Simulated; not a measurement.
Consider the following.

CeHg$_{2}$:
```cif
data_CeHg2
_chemical_formula_sum 'Ce1 Hg2'
_space_group_name_H-M_alt 'P 1'
_space_group_IT_number 1
_cell_length_a 4.97931
_cell_length_b 4.97931
_cell_length_c 3.29331
_cell_angle_alpha 90.000
_cell_angle_beta 90.000
_cell_angle_gamma 120.000
loop_
_space_group_symop_operation_xyz
  'x, y, z'
loop_
_atom_site_label
_atom_site_type_symbol
_atom_site_fract_x
_atom_site_fract_y
_atom_site_fract_z
_atom_site_occupancy
Ce1 Ce 0.00000 0.00000 0.00000 1
Hg1 Hg 0.33333 0.66667 0.50000 1
Hg2 Hg 0.66667 0.33333 0.50000 1
```
Starting moments (μB, in the order of the atoms Ce Hg Hg): 1.2 0.0 0.0.

This is the PBEsol-relaxed structure.

Problem. All from PBEsol (plane waves, PAW), unless another level is named. Estimate the density of states at the Fermi level.

Solution. 1.9 states/eV per atom (mean over ±0.08 eV).

Problem. And the formation energy from the elements (no fitted shifts)?

Solution. -0.43 eV/atom.

Space group P6/mmm. The workflow started from an entry of the Crystallography Open Database (COD). Whether it is the stable phase at ambient conditions was not checked. The cell was relaxed with PBEsol under the symmetry of its start; its stability against distortions is not shown here. The final state is ferromagnetic, the only order run, not a proven ground state. The cell computed holds one magnetic atom, so no antiferromagnetic order was within reach. Caveat: open 4f shells can settle in a state that is not the lowest. No Hubbard U is applied. The references are the lowest solids computed at this level, not always the standard phases. Spin–orbit coupling is left out wherever it is not named.

Potentials: the later of the program's two PAW sets.
